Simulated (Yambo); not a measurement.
# Bethe-Salpeter results for BN monolayer

```xyz
2
Lattice="2.5051 0.0000 0.0000 -1.2525 2.1695 0.0000 0.0000 0.0000 13.0000" Properties=species:S:1:pos:R:3 pbc="T T T"
B      0.0000     0.0000     0.0000
N      0.0000     1.4463     0.0000
```

The layer was cut from Materials Project entry mp-685145 and relaxed with PBEsol in a cell 13.0 Å high, with the Coulomb interaction truncated along z.

BSE in Yambo on norm-conserving PBEsol (Quantum ESPRESSO, 84 Ry, scalar-relativistic) bands: 12×12×1 mesh, 3 valence and 3 conduction bands, static screening with 17 bands and a 4 Ry block, scissor 2.67 eV, Tamm-Dancoff, stochastic integration of W near q = 0; field along x.

```json
[
 {"state": "1", "energy (eV)": "5.30", "states within 2 meV": "2", "relative strength": "1.00", "class": "strong", "main transitions": "VB → CB (100 %)"},
 {"state": "2", "energy (eV)": "6.14", "states within 2 meV": "2", "relative strength": "0.27", "class": "strong", "main transitions": "VB → CB (100 %)"},
 {"state": "3", "energy (eV)": "6.27", "states within 2 meV": "1", "relative strength": "< 0.01", "class": "dark", "main transitions": "VB → CB (100 %)"},
 {"state": "4", "energy (eV)": "6.33", "states within 2 meV": "1", "relative strength": "< 0.01", "class": "dark", "main transitions": "VB → CB (100 %)"},
 {"state": "5", "energy (eV)": "6.34", "states within 2 meV": "2", "relative strength": "< 0.01", "class": "dark", "main transitions": "VB → CB (100 %)"},
 {"state": "6", "energy (eV)": "6.60", "states within 2 meV": "2", "relative strength": "0.03", "class": "weak", "main transitions": "VB → CB (100 %)"},
 {"state": "7", "energy (eV)": "6.61", "states within 2 meV": "1", "relative strength": "< 0.01", "class": "dark", "main transitions": "VB → CB (100 %)"},
 {"state": "8", "energy (eV)": "6.70", "states within 2 meV": "3", "relative strength": "0.01", "class": "weak", "main transitions": "VB → CB (100 %)"}
]
```

These are vertical excitations (zero momentum); the indirect quasiparticle gap, about 6.70 eV, is smaller than the direct one (7.32 eV on the GW mesh). The direct quasiparticle gap on this mesh is 7.32 eV; counted from there, state 1 is bound by 2.02 eV. Convergence with the mesh was not shown.

Spin singlets only. Strengths are relative to the strongest of the lowest states of this run; strong means a line over 3 % of the spectrum's maximum, dark under 0.03 %. Absolute energies carry the error of the G0W0 scissor, whose convergence isn't established.
